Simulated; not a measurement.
Notes on a calculation: CmAs in the WC-type structure

Computed with an electronic-structure code (plane waves, PAW, 420 eV cutoff): PBE+U (U_eff = 4 eV on Cm 5f), scalar-relativistic, collinear spin, Γ-centred 8×8×8 mesh, 0.05 eV Gaussian smearing; PAW files: the program's generated set soft_2.

The start was a prototype's sites filled with these elements. The Crystallography Open Database lists the compound in space group Fm-3m (rock salt), so this is a trial structure.

Starting cell:

```
Cm As
1.0
     4.08850    0.00000    0.00000
    -2.04425    3.54075    0.00000
     0.00000    0.00000    3.99018
Cm As
1 1
Direct
  0.00000 0.00000 0.00000
  0.66667 0.33333 0.50000
```

Moments typed, the run going on from the state of an earlier one (μB, in the order of the atoms): 7.0, 0.0.

The first steps of the search for zero pressure:

| run | level | k-mesh | kind | V (Å³/atom) | P (GPa) | gap on the mesh (eV) | largest moment (μB) |
| --- | --- | --- | --- | --- | --- | --- | --- |
| 1 | PBE+U | 6×6×6 | fixed cell | 28.88 | -3.9 | metal | 6.91 |
| 2 | PBE+U | 6×6×6 | shape and atoms relaxed, volume fixed | 28.88 | -3.1 | metal | 6.92 |

(1) At which volume does PBE+U reach zero pressure?

Answer:

(1) 27.35 Å³/atom, about 5.3 % under the start.

The steps that followed:

| run | level | k-mesh | kind | V (Å³/atom) | P (GPa) | E − E(final) (meV/atom) | gap on the mesh (eV) | largest moment (μB) |
| --- | --- | --- | --- | --- | --- | --- | --- | --- |
| 3 | PBE+U | 6×6×6 | shape and atoms relaxed, volume fixed | 28.28 | -2.0 | – | metal | 6.91 |
| 4 | PBE+U | 6×6×6 | shape and atoms relaxed, volume fixed | 27.37 | -0.1 | – | metal | 6.89 |
| 5 | PBE+U | 8×8×8 | shape and atoms relaxed, volume fixed | 27.37 | -0.1 | 0.0 | metal | 6.88 |
| 6 | PBE+U | 8×8×8 | shape and atoms relaxed, volume fixed | 27.27 | 0.2 | 0.1 | metal | 6.88 |
| 7 | PBE+U | 8×8×8 | shape and atoms relaxed, volume fixed | 27.35 | 0.0 | 0.0 | metal | 6.88 |

The final structure (symmetry read at 0.01 Å). The structure is hexagonal, space group P-6m2 (No. 187). The conventional cell has a = 4.113 Å, b = 4.113 Å, c = 3.735 Å, α = 90.00°, β = 90.00°, γ = 120.00°. Cm (site symmetry -6m2) is surrounded by 6 As at 3.02 Å. Around As (site symmetry -6m2) lie 6 Cm at 3.02 Å. (Shells end 15 % past the nearest neighbour.)

- Of 6 converged starts of the open shells, 6 reached the lowest state found.
- Among 6 magnetic starts the lowest energy, to 0.5 meV/atom, came from: ferromagnetic; small parallel starting moments. The next state (antiferromagnetic, doubled cell, propagation vector (0, 1/2, 0)) lies 4.9 meV/atom higher.
- At the final geometry the gap, band path included, is zero (metallic) and the site spin moments are Cm 6.88; As -0.13 μB.
- The equation of state gives B0 = 64 GPa and B0′ = 3.9.
- The runs in the table took roughly 6 core-minutes.

**Why it comes out so.**

Bader charges against formal ones: Cm +1.43 (+3), As −1.43 (−3). The cations give up 48 % of the formal charge; Bader charges stay under formal ones because the anions' density reaches into the cations' basins, the more so the higher the formal charge and the softer the anion.

Spin–orbit coupling, which matters for such heavy elements, is left out. The run wasn't fully tested for a lower electronic state. Site moments are of spin, integrated over atomic spheres.
